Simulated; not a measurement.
**CsAsO3: what symmetry allows forces and stress to be**

```yaml
crystal:
  lattice:
    - [5.19687, 0.00000, 0.00000]
    - [-2.59843, 4.50062, 0.00000]
    - [0.00000, 0.00000, 10.00239]
  atoms:
    - { symbol: Cs, position: [0.00000, 0.00000, 0.20446] }
    - { symbol: Cs, position: [0.00000, 0.00000, 0.79554] }
    - { symbol: As, position: [0.33333, 0.66667, 0.50000] }
    - { symbol: As, position: [0.66667, 0.33333, 0.50000] }
    - { symbol: O, position: [0.00000, 0.39956, 0.60466] }
    - { symbol: O, position: [0.39956, 0.00000, 0.60466] }
    - { symbol: O, position: [0.39956, 0.39956, 0.39534] }
    - { symbol: O, position: [0.60044, 0.60044, 0.60466] }
    - { symbol: O, position: [0.60044, 0.00000, 0.39534] }
    - { symbol: O, position: [0.00000, 0.60044, 0.39534] }
```

All numbers below come from DFT r2SCAN, scalar-relativistic, plane waves, PAW.

Plane waves to 500 eV, a k mesh through Γ of 6×6×4 on the computed 10-atom cell and Gaussian smearing (0.02 eV); no spin polarisation.

This distorted cell has space group P-31m, with 12 operations.

**Question.** Without a calculation: in which directions can each atom feel a force?

**Answer.** A force must be left unchanged by every operation that keeps its atom in place, so it lies in the space that those operations leave fixed. Atoms that the group maps onto each other feel forces of one size.
```
atom site symmetry operations at the site equivalent to atom allowed force (Cartesian)
 Cs1            3.m                       6                   1                    along (0.00, 0.00, 1.00)
 Cs2            3.m                       6                   1                    along (0.00, 0.00, 1.00)
 As3            3.2                       6                   3                                        none
 As4            3.2                       6                   3                                        none
  O5            ..m                       2                   5   in the plane normal to (0.87, 0.50, 0.00)
  O6            ..m                       2                   5   in the plane normal to (0.00, 1.00, 0.00)
  O7            ..m                       2                   5  in the plane normal to (0.87, -0.50, 0.00)
  O8            ..m                       2                   5  in the plane normal to (0.87, -0.50, 0.00)
  O9            ..m                       2                   5   in the plane normal to (0.00, 1.00, 0.00)
 O10            ..m                       2                   5   in the plane normal to (0.87, 0.50, 0.00)
```

That leaves 3 independent force components of 30. A relaxation in this cell that keeps the symmetry moves the atoms in these directions alone.

**Question.** And the stress tensor?

**Answer.** It must be invariant under the point group, which leaves 2 independent components: yz, xz, xy vanish; xx = yy.

**Question.** Do the computed values obey this?

**Answer.** Yes. Forces (eV/Å):
```
Cs1  0.000  0.000  0.710
Cs2  0.000  0.000 -0.710
As3  0.000  0.000  0.000
As4  0.000  0.000  0.000
O5  -0.019  0.032  0.179
O6   0.037  0.000  0.179
O7   0.019  0.032 -0.179
O8  -0.019 -0.032  0.179
O9  -0.037  0.000 -0.179
O10  0.019 -0.032 -0.179
```

Stress (GPa, compression positive, xx yy zz yz xz xy): -8.37 -8.37 -1.64 0.00 0.00 0.00. The program imposes the same operations on density, forces and stress, so this confirms the analysis and is no independent test of the calculation.

Cost: 1 run of about 0.5 core-minutes, on Intel Xeon Platinum 8488C (Sapphire Rapids) (shared hosts).